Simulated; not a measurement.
Sb2TeO2 in space group P-3m1 (No. 164; Sb on 2d, Te on 1b, O on 2d) under volume change, PBEsol in a plane-wave PAW code, shape and atoms relaxed at each volume.

```tsv
V (Å³/atom)	E − E(relaxed) (meV/atom)	P (GPa)
17.502	49.3	10.05
18.079	20.5	6.08
18.656	4.8	2.76
19.233	0.0	0.02
19.810	4.2	-2.29
20.387	15.9	-4.15
20.964	33.6	-5.64
```

What does a third-order Birch–Murnaghan fit give for V₀, B₀ and B′?

V₀ = 19.23 Å³/atom, B₀ = 82.9 GPa, B′ = 5.3.

The start of the workflow was typed in or built on a structure type; neither database checked (COD, Materials Project) lists it. Its standing as an ambient phase is unchecked. Symmetry was held in the PBEsol relaxation; its stability against distortions is not shown here. The volume moved by 21 % from the start of the relaxation. Spin–orbit coupling is left out wherever it is not named.

Potentials: the earlier of the program's two PAW sets. The files were generated under PBE; for other functionals the program regenerates the frozen cores, and for LDA and PBEsol the local potential too.
